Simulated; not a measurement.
Input file of a DFT run on EuSb with the program:

```yaml
crystal:
  lattice:
    - [5.6974709255, 0.0, 0.0]
    - [-2.8487354628, 4.9341545588, 0.0]
    - [0.0, 0.0, 12.909172991]
  atoms:
    - { symbol: Eu, position: [0.6666666667, 0.3333333333, 0.0313], spin: 6.0 }
    - { symbol: Eu, position: [0.3333333333, 0.6666666667, 0.2813], spin: 6.0 }
    - { symbol: Sb, position: [0.6666666667, 0.3333333333, 0.2813] }
    - { symbol: Sb, position: [0.3333333333, 0.6666666667, 0.0313] }
    - { symbol: Eu, position: [0.6666666667, 0.3333333333, 0.5313], spin: -6.0 }
    - { symbol: Eu, position: [0.3333333333, 0.6666666667, 0.7813], spin: -6.0 }
    - { symbol: Sb, position: [0.6666666667, 0.3333333333, 0.7813] }
    - { symbol: Sb, position: [0.3333333333, 0.6666666667, 0.5313] }
basis:
  ecutwfc: 420
  ecutrho_ratio: 4
kpoints:
  mp_grid: { grid: [3, 3, 1] }
hamiltonian:
  xc: pbe
  hubbard: { sites: [{ species: Eu, l: f, u_eff: 6.0 }] }
scf:
  occupations: { method: gaussian, width: 0.05 }
output:
  forces: true
  stress: true
  eigenvalues: true
  populations: true
  hubbard: { sites: [{ species: Eu, l: f }] }
  write_density: true
  write_potential: true
  elf: true
  volumetric_format: npy
magnetization:
  spin_polarized: true
```

Launched as:
```sh
dft run input.yaml --threads 2 --pin off --max-ram 2662MiB --backend cpu --events-out ev --progress --plain --runs-dir out
```

This is a trial structure: such lanthanide and actinide compounds mostly take the rock-salt structure.

Predict the main results.

Pressure -0.2 GPa, gap on the mesh zero (metallic), site spin moments Eu 6.91, -6.91; Sb -0.12, 0.12 μB, largest force component 0.025 eV/Å (PBE+U, scalar-relativistic).

What the program printed, in part:

```
Eu: projections on atomic orbitals take those of the free atom [Kr 4d10] 4f7 5s2 5p6 5d0 6s2, of charge +0.00 (hamiltonian.pseudopotentials.projection_atoms); the dataset's partial waves leave at most 1.0e-3 of an orbital's norm unspanned inside its sphere
Sb: projections on atomic orbitals take those of the free atom [Kr] 4d10 5s2 5p3, of charge +0.00 (hamiltonian.pseudopotentials.projection_atoms); the dataset's partial waves leave at most 3.6e-6 of an orbital's norm unspanned inside its sphere
Pseudopotentials: kind: paw
Pseudopotential: Eu, paw, valence charge 17, recommended cutoff 420 eV (normal), Eu.paw
Pseudopotential: Sb, paw, valence charge 15, recommended cutoff 420 eV (normal), Sb.paw
Crystal: 8 atoms, lattice volume = 362.905 Å³
Basis set: ecut = 420 eV, 7123 PW (Γ), exchange–correlation on 80×80×180 points (8 copies of the dense FFT grid, shifted against one another)
Bands: 92, of which v1, the nominal top of the filled ones, is band 64 counted from 1 (63 counted from 0)
Symmetry: 12 space group operations
Space group: P-3m1 (ITA 164), of the structure as read, at distance tolerance 7.1e-5 Å
Magnetic group: BNS 164.90 (UNI 1320), of the structure as read, at distance tolerance 7.1e-5 Å
k-points: 3 of 9
Initial density: superposition of atomic densities (chi_scale 0.1, normalization cell)
Starting magnetic order: antiferromagnet; a translation exchanges its spin sublattices: spin-degenerate at every k-point
Initial wavefunctions: pseudopotential atomic-orbital guess
Functional: x = pbe(κ = 0.804, μ = 0.21951), c = pbe(β = 0.06672)
```

SCF trace (energy estimate counted from the last row; the run made several SCF loops, for ionic steps, more bands or searches for a lower state, numbered loop.iteration):
| iteration | ΔE (eV) | density residual (eV) |
| --- | --- | --- |
| 1.1 | 5.564 | 8.28e0 |
| 1.2 | 5.869 | 3.66e0 |
| 1.3 | 5.834 | 1.96e-1 |
| 1.4 | 5.291 | 2.02e-1 |
| 1.5 | 5.270 | 6.10e-2 |
| 1.6 | 4.909 | 1.62e-1 |
| 1.7 | 4.656 | 2.24e-2 |
| 1.8 | 4.539 | 4.47e-2 |
| 1.9 | 4.617 | 3.83e-3 |
| 1.10 | 4.430 | 1.87e-2 |
| 1.11 | 4.657 | 4.77e-2 |
| 1.12 | 4.395 | 6.64e-2 |
| 1.13 | 4.439 | 3.15e-2 |
| … | … | … |
| 2.3 | -2.0e-06 | 7.56e-5 |
| 2.4 | 2.0e-06 | 1.12e-6 |
| 2.5 | 1.0e-06 | 1.02e-7 |
| 2.6 | 0.000 | 1.93e-8 |

```
SCF 1 converged in 6 iterations: F = -61007.528842 eV  dr2 = 1.93e-8
SCF converged after 41 iterations (35 of them in the search for the orbital order of the open f shells)
Magnetization: -0.0001 μB (64.0000 up, 64.0000 down)
Absolute magnetization: 28.9616 μB (∫|ρ↑−ρ↓|, with the PAW one-centre terms)
Per-site moments (μB) at R_I (Å): [(6.90800, 1.33126), (6.90800, 1.33126), (-0.11883, 1.33126), (-0.11883, 1.33126), (-6.90799, 1.33126), (-6.90799, 1.33126), (0.11880, 1.33126), (0.11880, 1.33126)]
Free energy (F): -61007.528842 eV
E sigma→0 (E₀):  -61007.523838 eV
Entropy (-TS):   -0.010008 eV (-1.251 meV/atom)
Fermi energy:    5.420036 eV
--- Forces (eV/Å), atoms counted from 1 ---
  atom   1  Eu     0.00000000     0.00000000    -0.02492975
  atom   2  Eu     0.00000000     0.00000000     0.02492975
  atom   3  Sb     0.00000000     0.00000000     0.01023245
  atom   4  Sb     0.00000000     0.00000000    -0.01023245
  atom   5  Eu     0.00000000     0.00000000    -0.02482420
  atom   6  Eu     0.00000000     0.00000000     0.02482420
  atom   7  Sb     0.00000000     0.00000000     0.01024163
  atom   8  Sb     0.00000000     0.00000000    -0.01024163
--- Stress (GPa, compression-positive) ---
       -0.164094       0.000000       0.000000
        0.000000      -0.164094       0.000000
        0.000000       0.000000      -0.298051
  P = ⅓ Tr σ = -0.2087 GPa (-2.087 kbar)
--- Löwdin populations: 8 sites ---
  site symbol       q [e]    m [muB]
     0     Eu     16.7788     7.0988
     1     Eu     16.7788     7.0988
     2     Sb     15.1895    -0.1896
     3     Sb     15.1895    -0.1896
     4     Eu     16.7788    -7.0988
     5     Eu     16.7788    -7.0988
     6     Sb     15.1896     0.1896
     7     Sb     15.1896     0.1896
--- Occupation matrices: 4 shells (run DFT+U table (all-electron-ortho-atomic); ε = 7.22e-4) ---
  Eu0 f_4F up     Tr n = 6.9531  λ = 0.982 0.992 0.992 0.996 0.996 0.997 0.997
  Eu0 f_4F dn     Tr n = 0.0061  λ = 0.000 0.000 0.001 0.001 0.001 0.001 0.001
  Eu1 f_4F up     Tr n = 6.9531  λ = 0.982 0.992 0.992 0.996 0.996 0.997 0.997
  Eu1 f_4F dn     Tr n = 0.0061  λ = 0.000 0.000 0.001 0.001 0.001 0.001 0.001
  Eu4 f_4F up     Tr n = 0.0061  λ = 0.000 0.000 0.001 0.001 0.001 0.001 0.001
  Eu4 f_4F dn     Tr n = 6.9531  λ = 0.982 0.992 0.992 0.996 0.996 0.997 0.997
  Eu5 f_4F up     Tr n = 0.0061  λ = 0.000 0.000 0.001 0.001 0.001 0.001 0.001
  Eu5 f_4F dn     Tr n = 6.9531  λ = 0.982 0.992 0.992 0.996 0.996 0.997 0.997
```

Cost: 110 s on 2 threads of Arm Neoverse V2, with other jobs on the host, peak memory 0.85 GiB.

Absolute energies hang on the potentials; compare differences alone.

Spin–orbit coupling, which matters for such heavy elements, is left out. The run wasn't fully tested for a lower electronic state. Site moments are of spin, integrated over atomic spheres. The k-mesh is coarse, so small energy differences aren't converged.
